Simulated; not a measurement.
BAs:
```xyz
6
Lattice="3.4290 0.0000 0.0000 -1.7145 2.9696 0.0000 0.0000 0.0000 7.4025" Properties=species:S:1:pos:R:3 pbc="T T T"
B     -0.8573     1.4848     2.4675
B      0.8573     1.4848     4.9350
B      1.7145     0.0000     0.0000
As    -0.8573     1.4848     6.1688
As     0.8573     1.4848     1.2338
As     1.7145     0.0000     3.7013
```

Relaxed with PBEsol. Special points in fractions of this cell's reciprocal vectors: Γ (0.000, 0.000, 0.000); M (0.500, 0.000, 0.000); K (0.333, 0.333, 0.000); A (0.000, 0.000, 0.500); L (0.500, 0.000, 0.500); H (0.333, 0.333, 0.500).

**Question.** List the band energies nearest the valence-band maximum at these points for plane-wave PAW PBEsol with spin–orbit coupling.

**Answer.** In eV from the valence-band maximum; about four levels below and three above (degenerate sets whole), none deeper than 8.9 eV; points with the same levels are listed once.

```
k                    below                     above
-  -----------------------  ------------------------
Γ    -0.96 -0.96 0.00 0.00       2.12 2.12 2.13 2.13
M  -2.84 -2.84 -2.53 -2.53       0.30 0.30 0.63 0.63
K  -2.63 -2.63 -2.57 -2.56       0.67 0.67 2.28 2.29
A  -1.14 -1.14 -0.74 -0.74       1.91 1.91 2.46 2.46
L  -3.38 -3.38 -3.01 -3.01       1.74 1.74 2.15 2.15
H  -3.26 -3.26 -2.78 -2.78  2.71 2.71 3.66 3.66 3.66
```

Space group P6_422. The start of the workflow was typed in or built on a structure type; neither database checked (COD, Materials Project) lists it. It is not the phase usual at ambient conditions (space group No. 216). The PBEsol relaxation kept the symmetry of its start; of distortions, only those at the zone centre were tested. Its formation energy is positive at this level, so the cell may be metastable or incomplete.

Potentials: the earlier of the program's two PAW sets. The files were generated under PBE; for other functionals the program regenerates the frozen cores, and for LDA and PBEsol the local potential too.
